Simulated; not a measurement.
SiO$_{2}$:
Space group Pbcn (No. 60); a = 4.0816 Å, b = 5.0408 Å, c = 4.4959 Å, α = β = γ = 90.00°

```
atom  site  symmetry       x       y       z
----  ----  --------  ------  ------  ------
Si      4c       .2.  0.0000  0.1521  0.2500
O       8d         1  0.2684  0.3828  0.0802
```

Relaxed at zero pressure with PBEsol in a plane-wave PAW code.

Problem. The volume is lowered by 3 % and shape and atoms relax at that volume. What pressure results, and how do the axes share the change?

Solution. 10.0 GPa; a -1.1 %, b -1.0 %, c -0.9 %; the energy rises by 7 meV/atom.

Problem. The gap sampled on the k-mesh is 5.63 eV before. And after?

Solution. 6.15 eV.

Problem. Give the new structure.

Solution. 
Space group Pbcn (No. 60); a = 4.0350 Å, b = 4.9903 Å, c = 4.4560 Å, α = β = γ = 90.00°

| atom | site | symmetry | x | y | z |
|---|---|---|---|---|---|
| Si | 4c | .2. | 0.0000 | 0.1522 | 0.2500 |
| O | 8d | 1 | 0.2670 | 0.3834 | 0.0804 |

The phase is kept; no other phase was compared at this pressure.

The first step of the workflow began from a Materials Project structure, measured or hypothetical; the Crystallography Open Database copy checked does not list it. It is the α-PbO2-type high-pressure form (seifertite), not the phase stable at ambient conditions (α-quartz, space group No. 152 or 154). The cell was relaxed with PBEsol under the symmetry of its start; its stability against distortions is not shown here.

Potentials: the later of the program's two PAW sets.
